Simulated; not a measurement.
Relaxed hypothetical Ga (space group Fmmm):

```
Ga
1.0
    0.00000     2.51581     5.18369
    1.39369     0.00000     5.18369
    1.39369     2.51581     0.00000
Ga
2
Direct
  0.87110   0.87110   0.12890
  0.12890   0.12890   0.87110
```

Two-dimensional scan of atom 1 (Ga, nearest neighbour Ga at 2.673 Å; its periodic images, about 2.8 Å or more away, move with it): u runs along (0.707, 0.707, 0.000), v along (0.000, 0.000, 1.000) (Cartesian). Cell and other atoms are fixed.

All values below come from PBE-D3(BJ) (plane waves to 420 eV, PAW, scalar-relativistic). k mesh 16×16×16 (Γ-centred), Fermi-Dirac smearing 0.05 eV. The energy includes the smearing's −TS. With partly filled bands, energies and forces of such displacements shift with the k mesh and the smearing. Fu and Fv are the components of the force on the atom. Ga was placed on the black-P prototype; in this space group it isn't among the measured cells at hand, so it is a hypothetical phase, unless it forms under other conditions. Ga was relaxed with its symmetry unable to fall. The relaxation of Ga began in Cmce and ended in this group. ΔE is measured from the undisplaced structure. Axes are in Å.

ΔE (meV/cell), with u across and v down:

| v \ u | -0.400 | -0.267 | -0.133 | 0.000 | 0.133 | 0.267 | 0.400 |
|---|---|---|---|---|---|---|---|
| -0.400 | 398 | 375 | 360 | 355 | 360 | 375 | 398 |
| -0.267 | 179 | 166 | 158 | 155 | 158 | 166 | 179 |
| -0.133 | 52 | 45 | 40 | 39 | 40 | 45 | 52 |
| 0.000 | 2 | 1 | 0 | 0 | 0 | 1 | 2 |
| 0.133 | 31 | 37 | 41 | 43 | 41 | 37 | 31 |
| 0.267 | 154 | 171 | 182 | 186 | 182 | 171 | 154 |
| 0.400 | 398 | 435 | 459 | 467 | 459 | 435 | 398 |

Fu (eV/Å), with u across and v down:

```tsv
v \ u	-0.400	-0.267	-0.133	0.000	0.133	0.267	0.400
-0.400	0.19	0.15	0.08	0.00	-0.08	-0.15	-0.19
-0.267	0.11	0.08	0.04	0.00	-0.04	-0.08	-0.11
-0.133	0.06	0.04	0.02	0.00	-0.02	-0.04	-0.06
0.000	0.01	0.01	0.00	0.00	0.00	-0.01	-0.01
0.133	-0.05	-0.04	-0.02	0.00	0.02	0.04	0.05
0.267	-0.15	-0.11	-0.06	0.00	0.06	0.11	0.15
0.400	-0.31	-0.23	-0.12	0.00	0.12	0.23	0.31
```

Read from the data:

```
Property                                                                                                                                                           Result
-----------------------------------------------------------------------------  ------------------------------------------------------------------------------------------
Principal force constants in the plane (five-point differences of the forces)                                                                           0.0 and 4.6 eV/Å²
Softest direction at the centre                                                                                                                                   along u
Lowest place on the grid, the same to the nearest meV                          u = -0.133 Å, v = 0.000 Å; u = 0.000 Å, v = 0.000 Å; u = 0.133 Å, v = 0.000 Å (0 meV/cell)
Highest place on the grid                                                                                                         u = 0.000 Å, v = 0.400 Å (467 meV/cell)
```

(For displaced atoms, the force is minus the slope of the energy, and its curvature is a force constant, which sets phonon frequencies.)
